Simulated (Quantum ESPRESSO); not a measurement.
Quadrupole interaction in CsMgBr$_{3}$ (changed cell)

```
CELL_PARAMETERS angstrom
      7.57187     0.00000     0.00000
     -3.78593     6.55743     0.00000
      0.00000     0.00000     6.64009
ATOMIC_POSITIONS crystal
  Cs 0.66667 0.33333 0.25000
  Cs 0.33333 0.66667 0.75000
  Mg 0.00000 0.00000 0.50000
  Mg 0.00000 0.00000 0.00000
  Br 0.67762 0.83881 0.25000
  Br 0.32238 0.16119 0.75000
  Br 0.83881 0.67762 0.75000
  Br 0.16119 0.32238 0.25000
  Br 0.16119 0.83881 0.25000
  Br 0.83881 0.16119 0.75000
```
The cell was made here from a computed Materials Project entry: strained by +2 % along the unique axis and by -1 % across it, atoms relaxed (PBE without dispersion, pw.x of a modified build of Quantum ESPRESSO, symmetry kept). The parent is CsMgBr3 in P6₃/mmc; whether this form has been observed was not checked. Stability against distortions was not tested.

Convention: |Vzz| is the largest principal value, η_Q = (Vxx − Vyy)/Vzz, |C_Q| = |eQVzz/h|. Cores are frozen. Against all-electron runs on small test molecules, this scheme's |Vzz| missed by −5 % on Br. Cs, Mg had no test against all-electron runs. Spin–orbit coupling is left out, a limit on Cs.

Quadrupole moments taken as inputs (sizes, barn, from the tables of PySCF and pymatgen): ¹³³Cs 0.00343, ²⁵Mg 0.199, ⁷⁹Br 0.313.

**Question.** What do the calculations give at each independent site (field gradients by PBE PAW (JTH datasets; density from pw.x of Quantum ESPRESSO, gradients reconstructed from it by a script), 20 Ha, k-mesh 4×4×4 through Γ)?

**Answer.** 
```tsv
site	site symmetry	Vzz (10²¹ V/m²)	η_Q	∣C_Q∣ (MHz)
Cs (atoms 1, 2)	-6m2	3.63	0.00	0.30 (¹³³Cs)
Mg (atoms 3, 4)	-3m	-0.35	0.00	1.66 (²⁵Mg)
Br (atoms 5, 6, 7, 8, 9, 10)	mm2	-10.64	0.13	80.5 (⁷⁹Br)
```
